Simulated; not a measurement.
Relaxed candidate structures of BAs:

A. Pnma (No. 62), oP8; a = 6.6008 Å, b = 3.4179 Å, c = 5.6788 Å, α = 90.00°, β = 90.00°, γ = 90.00°; B 4c (0.339, 0.250, 0.098); As 4c (0.163, 0.250, 0.391)

B. I4/mcm (No. 140), tI16; a = b = 6.072 Å, c = 5.851 Å, α = β = γ = 90.00°; As 4a (0.000, 0.000, 0.250); As 4b (0.000, 0.500, 0.250); B 8h (0.172, 0.328, 0.000)

C. P6₃mc (No. 186), hP4, wurtzite type; a = 3.3655 Å, b = 3.3655 Å, c = 5.5755 Å, α = 90.00°, β = 90.00°, γ = 120.00°; B 2b (0.333, 0.667, 0.500); As 2b (0.333, 0.667, 0.126)

D. P6₃mc (No. 186), hP12, AFLOW prototype AB_hP12_186_a2b_a2b (B6, as in SiC); a = b = 3.376 Å, c = 16.619 Å, α = β = 90.00°, γ = 120.00°; B 2a (0.000, 0.000, 0.000); B 2b (0.333, 0.667, 0.332); B 2b (0.667, 0.333, 0.166); As 2a (0.000, 0.000, 0.374); As 2b (0.333, 0.667, 0.208); As 2b (0.667, 0.333, 0.042)

E. P6₂22 (No. 180), hP6; a = b = 3.447 Å, c = 7.460 Å, α = β = 90.00°, γ = 120.00°; B 3d (0.500, 0.000, 0.500); As 3c (0.500, 0.000, 0.000)

Rank these by energy per atom (lowest first), as r2SCAN (plane waves to 500 eV, PAW, scalar-relativistic) gives it.

D (reference), C (+10 meV/atom), A (+281 meV/atom), E (+493 meV/atom), B (+1.49 eV/atom)

Give each candidate's band gap.

No gap: B. A: 0.55 eV (no spin-orbit coupling); C: 1.33 eV (no spin-orbit coupling); D: 1.46 eV (no spin-orbit coupling); E: 0.67 eV (no spin-orbit coupling).

The lowest structure calculated, F-43m, cF8, zinc blende type, is not among these; it lies under 0.01 eV/atom below the lowest of them.  1 generated cell of layers, chains or molecules, poorly bound without dispersion, is left out. Each run could gain symmetry but not lose that of its start, so entries can be saddle points. All of these are generated cells (placed on structure types, drawn at random, substituted or restacked) that were not matched to a known phase here. Energies are at zero temperature and pressure, without zero-point motion. No spin polarisation in the result. Gaps of cells over 8 atoms come from the SCF mesh and high-symmetry points alone.
